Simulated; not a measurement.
GdBRh3 (cubic perovskite, Pm-3m) at seven volumes, r²SCAN in a plane-wave PAW code, scaled uniformly. One row is withheld.

```csv
V (Å³/atom),P (GPa)
13.420,22.14
13.862,13.63
14.305,6.25
14.747,0.00
15.189,?
15.632,-9.75
16.074,-13.55
```

### Question
Fit the shown pressures and predict the withheld one.

### Answer
P = (3/2)B₀(x^(7/2) − x^(5/2))[1 + (3/4)(B′ − 4)(x − 1)] with x = (V₀/V)^(2/3). Least squares on the six rows gives V₀ = 14.750 Å³/atom, B₀ = 191 GPa, B′ = 4.39. At V = 15.189, x = 0.9806 and P = -5.25 GPa. The run itself gave -5.28 GPa.

The workflow started from an entry of the Crystallography Open Database (COD). Whether it is the stable phase at ambient conditions was not checked. The r²SCAN relaxation kept the symmetry of its start; its stability against distortions is not shown here. Magnetic state: ferromagnetic, the only order run, not a proven ground state. The 4f shell is in the valence, and the state reached may lie above the lowest one. Other orbital occupations within this spin state were not tried. No Hubbard U is applied. Spin–orbit coupling is left out wherever it is not named.

Potentials: the later of the program's two PAW sets.
